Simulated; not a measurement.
# CmBi in the zincblende structure

Level of theory: DFT, PBE, scalar-relativistic, collinear spin; plane waves to 420 eV with PAW datasets, Γ-centred 8×8×8 mesh, 0.05 eV Gaussian smearing. The datasets are the program's generated set soft_2.

```
Cm Bi
1.0
     0.00000    3.61496    3.61496
     3.61496    0.00000    3.61496
     3.61496    3.61496    0.00000
Cm Bi
1 1
Direct
  0.00000 0.00000 0.00000
  0.25000 0.25000 0.25000
```

This is a trial structure: such lanthanide and actinide compounds mostly take the rock-salt structure.

The geometry is fixed. Moments are started on Cm in several ways. q is the propagation vector of an order in a doubled cell, in units of this cell's reciprocal vectors; doubled cells take an equivalent mesh or are counted from a ferromagnetic run in the same cell, unless said otherwise. Energies count from the first row, the state in which the cell was relaxed.

The starts:
- ferromagnetic
- no spin polarisation
- antiparallel, q = (0, 0, 1/2)
- antiparallel, q = (0, 1/2, 1/2)

Which start ends lowest?

Lowest: antiparallel, q = (0, 1/2, 1/2), though «antiparallel, q = (0, 0, 1/2)» lies within 0.8 meV/atom, too near to part.

| start | largest typed moment (μB) | ΔE (meV/atom) | gap on the mesh (eV) | P (GPa) | final spin moments (μB) |
| --- | --- | --- | --- | --- | --- |
| ferromagnetic | 7.46 | 0.0 | 0.65 | 0.0 | Cm 6.79 |
| no spin polarisation | 0.00 | 2797.1 | metal | -1.1 | none |
| antiparallel, q = (0, 0, 1/2) | 7.00 | -1.3 | 0.77 | 0.0 | Cm 6.80, -6.80 |
| antiparallel, q = (0, 1/2, 1/2) | 7.00 | -2.1 | 0.58 | 0.0 | Cm 6.81, -6.81 |

The program warned that a state may lie lower still than the lowest row, perhaps of another order.

The row without spin polarisation prices the pairing of the open shell's electrons, not a magnetic ordering energy.

Only orders that fit these small cells were tried, so the real crystal's order may be another.

Hund's first rule gives Cm³⁺ with 7 f electrons 7 unpaired spins, a spin moment of 7 μB; the run has 6.81 μB on Cm (atomic spheres) and 7.20 f electrons on orthogonalised orbitals. The moment is close to the ion's, so in this run the shell is localised and nearly fully polarised.

Semilocal functionals without a U place occupied f levels too high and empty ones too low, so gaps that touch them come out too small. No spin–orbit coupling, a notable omission for heavy elements. Site moments are of spin, integrated over atomic spheres.

A lower state of the open shells can't be excluded.

Run times: 6 of the runs behind this (inputs of 2 to 4 atoms) needed 7.9 s to 4 min of wall time each (median 27 s), on 2 threads (processor not recorded). The program was a development build.
